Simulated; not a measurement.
# Cs4Fe2O5: Field gradients at the nuclei

The cell is a computed structure from the Materials Project (it need not be an observed phase), atoms as given.

```yaml
crystal:
  lattice:
    - [3.72357, -9.08540, 0.00000]
    - [3.72357, 9.08540, 0.00000]
    - [-2.22020, 0.00000, 7.38531]
  atoms:
    - { symbol: Cs, position: [0.53600, 0.46400, 0.75000] }
    - { symbol: Cs, position: [0.46400, 0.53600, 0.25000] }
    - { symbol: Cs, position: [0.98162, 0.01838, 0.75000] }
    - { symbol: Cs, position: [0.01838, 0.98162, 0.25000] }
    - { symbol: Cs, position: [0.47559, 0.83430, 0.61563] }
    - { symbol: Cs, position: [0.16570, 0.52441, 0.88437] }
    - { symbol: Cs, position: [0.52441, 0.16570, 0.38437] }
    - { symbol: Cs, position: [0.83430, 0.47559, 0.11563] }
    - { symbol: Fe, position: [0.30730, 0.99293, 0.90253] }
    - { symbol: Fe, position: [0.00707, 0.69270, 0.59747] }
    - { symbol: Fe, position: [0.69270, 0.00707, 0.09747] }
    - { symbol: Fe, position: [0.99293, 0.30730, 0.40253] }
    - { symbol: O, position: [0.27058, 0.96990, 0.64396] }
    - { symbol: O, position: [0.03010, 0.72942, 0.85604] }
    - { symbol: O, position: [0.72942, 0.03010, 0.35604] }
    - { symbol: O, position: [0.96990, 0.27058, 0.14396] }
    - { symbol: O, position: [0.50000, 0.00000, 0.00000] }
    - { symbol: O, position: [0.00000, 0.50000, 0.50000] }
    - { symbol: O, position: [0.64063, 0.80208, 0.96661] }
    - { symbol: O, position: [0.19792, 0.35937, 0.53339] }
    - { symbol: O, position: [0.35937, 0.19792, 0.03339] }
    - { symbol: O, position: [0.80208, 0.64063, 0.46661] }
```

Atoms are numbered from 1 in the order listed; like atoms form one site, named after its first atom.

The numbers come from a DFT calculation (PBE+U (U = 4.0 eV on Fe d), plane waves and PAW, scalar-relativistic, collinear spin, 420 eV cutoff, Γ-centred 3×3×3 k-points, Fermi–Dirac smearing 0.02 eV). Start moments as typed (μB): 0 0 0 0 0 0 0 0 -5 5 5 -5 0 0 0 0 0 0 0 0 0 0 by atom. The program fits them to the shells of the files, so those used differ somewhat.

Conventions: |V_zz| ≥ |V_yy| ≥ |V_xx|, η = (V_xx − V_yy)/V_zz, C_Q = eQV_zz/h.

133Cs: I = 7/2, Q = -3.430 mb; ¹⁷O: I = 5/2, Q = -25.58 mb. Nuclear quadrupole moments: year-2017 set (Pyykkö).

(1) What field gradients does the calculation give at each kind of site?

## Answers

(1) 

```tsv
site	atoms (order as listed)	first shell	V_zz (10²¹ V/m²)	η	C_Q (MHz)
Cs1	1, 2	6 O at 2.90–3.41 Å; also 2 Cs at 3.77 Å	2.77	0.05	-0.230
Cs3	3, 4	8 O at 3.12–3.77 Å; also 2 Fe at 3.47 Å, 6 Cs at 3.83–3.91 Å	-3.23	0.73	0.268
Cs5	5, 6, 7, 8	6 O at 3.00–3.23 Å; also 1 Cs at 3.52 Å	-5.19	0.47	0.430
Fe	9, 10, 11, 12	4 O at 1.82–1.95 Å	-7.11	0.99	–
O13	13, 14, 15, 16	2 Fe at 1.94–1.95 Å, angle 90°; also 2 Cs at 3.00–3.12 Å	-3.03	0.80	1.87
O17	17, 18	2 Fe at 1.91 Å, angle 180°; also 4 Cs at 3.12–3.16 Å	5.07	0.23	-3.14
O19	19, 20, 21, 22	1 Fe at 1.82 Å; also 6 Cs at 2.90–3.23 Å	1.96	0.27	-1.22
```

At Cs5 V_zz points along its shortest bond, to O (within 11°). At O17 V_zz points along the line of its two bonds (within 1°). At O19 V_zz points along its bond to Fe (within 3°).

Fe has no stable isotope with a ground-state quadrupole moment in the table, so no C_Q is given.

The largest force is 0.4 eV/Å, so the atoms aren't at the calculated equilibrium and relaxing them would move these values. Without spin–orbit coupling (the program notes it for Cs) the gradients can shift by some per cent, and by up to a factor of two, as the program warns. With these PAW files V_zz is typically within 2 to 3 % of all-electron values, but misses above 10 % occur on Fe. The magnetic order is the one that the run reached from its start moments, not necessarily the measured one. Where η is near 1 the sign of V_zz means little.

Hardware: 2 threads of Intel Xeon Processor @ 2.50GHz (Skylake/Cascade Lake) (x86_64; 62 cores open to the job, memory cap 5.0 GiB, no GPU), a shared host with a load of 0.9 a core. Wall time 5.6 min, CPU time 10 min, peak memory 2 GiB.
